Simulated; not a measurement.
## Pd₃PtS₈ and its competing phases

All numbers below come from DFT PBE, scalar-relativistic, plane waves, PAW. Settings: cutoff 420 eV, Γ-centred meshes spaced at most about 0.3 Å⁻¹ (2π included), Gaussian smearing. No spin polarisation.

The zero of energy is the elements' standard structures at the same level; no fitted shifts are applied.

Temperature and zero-point effects are left out. No dispersion correction is applied, so the spacing and binding between layers, chains or molecules are poorly described (Pd3PtS8 P2/m, PdS2 Pbca, PtS2 P-3m1). These runs have no spin–orbit coupling, which can matter for Pt. The reference form of S is held partly by dispersion forces, which this level lacks.

The competitors are the elements and 9 reference phases of this chemical system (from databases or known types, among them Pd16S7, Pd3S, Pd4S, PdPt, PdPt3, PdS, PdS2, PtS), relaxed at the same level; other known phases may be missing.

The candidate was reached from: Pd and Pt ordered on cadmium iodide sites.

Space group P2/m (No. 10). a = 8.756 Å, b = 3.562 Å, c = 8.885 Å, α = 90.00°, β = 91.28°, γ = 90.00°
```csv
atom,site,symmetry,x,y,z
Pd,1a,2/m,0.0000,0.0000,0.0000
Pd,2n,m,0.2497,0.5000,0.2496
Pt,1g,2/m,0.5000,0.0000,0.5000
S,2n,m,0.8174,0.5000,0.0134
S,2m,m,0.0671,0.0000,0.2630
S,2n,m,0.3175,0.5000,0.5135
S,2m,m,0.5669,0.0000,0.7630
```

Question: Is it stable, and against what?

Answer: Not stable. Its formation energy is -0.231 eV/atom. The lowest competing mixture at this composition is this:

```
phase      space group             source  share of atoms  ΔE_f (eV/atom)
 PdS2    Pbca (No. 61)  Materials Project          0.7500          -0.289
 PtS2  P-3m1 (No. 164)                COD          0.2500          -0.374
```

The mixture lies at -0.310 eV/atom, and the candidate lies 79 meV/atom above it (80 meV/atom from unrounded values). The candidate matches no cell in the subsets of the Crystallography Open Database and the Materials Project at hand. It is metastable at best. Checks: phonons real on a 1×2×1 q mesh, imaginary between its points (to 52i cm⁻¹, which can come from the interpolation).
